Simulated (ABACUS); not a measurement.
Consider a self-consistent single point of MoS2 (R3m, 3 atoms in the cell; from Materials Project mp-1434, changed as shown).

```
CELL_PARAMETERS angstrom
      1.60269     0.92532     6.52503
     -1.60269     0.92532     6.52503
      0.00000    -1.85063     6.52503
ATOMIC_POSITIONS crystal
  Mo 0.99978 0.99978 0.99978
  S  0.41294 0.41294 0.41294
  S  0.25330 0.25330 0.25330
```

Level of theory: PBE, PseudoDojo 0.5 standard norm-conserving PBE (tails mended) pseudopotentials (plane waves; ABACUS).

ABACUS settings:

```
key                                                                   value
---------------  ----------------------------------------------------------
KPT                                                       Gamma 6 6 6 0 0 0
basis_type                                                               pw
ecutwfc                                                               80 Ry
smearing_method                                                    gaussian
smearing_sigma                                                0.00367493 Ry
potentials       PseudoDojo 0.5 standard norm-conserving PBE (tails mended)
symmetry                                                                  1
ks_solver                                                               dav
scf_nmax                                                                100
scf_thr                                                          1.0e-09 Ry
mixing_type                                                           pulay
mixing_beta                                                             0.4
```

Q: Estimate, at this level of theory: gap on the k-point mesh, pressure and largest force (vector length).

A: The run gave:

| Quantity | Result |
|---|---|
| Gap on the k-point mesh | 1.06 eV |
| Pressure | -1.26 GPa |
| Largest force (vector length) | 0.142 eV/Å |

The gap is read on the k-point mesh of the run and can differ from the gap over the whole zone at this level.

For comparison: a first run was changed to give this one (volume scaled by 1.02), and from it to this one the free energy is nearly the same (within 1 meV/atom), the pressure goes from 1.42 to -1.26 GPa, the largest force goes from 0.173 to 0.142 eV/Å and the gap on the mesh goes from 1.079 to 1.064 eV.

The structure comes from a collection of computed structures, made at another level of theory; the collection holds predicted forms beside known ones.

Cost on one core: around 6 core-minutes (rough).

“Tails mended”: in these copies of the files the far tail of each local potential was reset to the Coulomb form.
